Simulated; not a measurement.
WC2:
```
CELL_PARAMETERS angstrom
      3.25354     0.00000     0.00000
     -1.62677     2.81765     0.00000
      0.00000     0.00000     9.38797
ATOMIC_POSITIONS crystal
  W  0.33333 0.66667 0.25000
  W  0.66667 0.33333 0.75000
  C  0.33333 0.66667 0.84019
  C  0.66667 0.33333 0.34019
  C  0.66667 0.33333 0.15981
  C  0.33333 0.66667 0.65981
```

Relaxed with r²SCAN+D4. Special points in fractions of this cell's reciprocal vectors: Γ (0.000, 0.000, 0.000); M (0.500, 0.000, 0.000); K (0.333, 0.333, 0.000); A (0.000, 0.000, 0.500); L (0.500, 0.000, 0.500); H (0.333, 0.333, 0.500).

Q: List the band energies nearest the Fermi level at these points for r²SCAN+D4 (plane waves, PAW).

A: In eV from the Fermi level; about four levels below and three above (degenerate sets whole), none deeper than 8.9 eV; points with the same levels are listed once.

```tsv
k	below	above
Γ	-1.71 -1.71 -1.62 -1.62	3.73 3.74 4.97
M	-2.70 -1.85 -1.71 -1.42	0.77 1.59 1.66 1.66
K	-1.80 -1.80 -0.65 -0.62	0.69 0.69 0.79 0.79
A	-1.66 -1.66 -1.66 -1.66	3.70 3.70 5.56 5.56 5.56 5.56
L	-2.64 -2.64 -1.33 -1.33	1.11 1.11 1.65 1.65
H	-1.85 -1.85 -0.64 -0.64	0.63 0.63 0.88 0.88
```

Space group P6_3/mmc. The start of the workflow was typed in or built on a structure type; neither database checked (COD, Materials Project) lists it. Whether it is the stable phase at ambient conditions was not checked. Symmetry was held in the r²SCAN+D4 relaxation; whether a distortion lowers the energy is not shown. The run is not spin-polarised. Its formation energy is positive at this level, so the cell may be metastable or incomplete. Scalar-relativistic: spin–orbit coupling is off unless named, which matters more the heavier the elements.

Potentials: the earlier of the program's two PAW sets. The files were generated under PBE; for other functionals the program regenerates the frozen cores, and for LDA and PBEsol the local potential too.
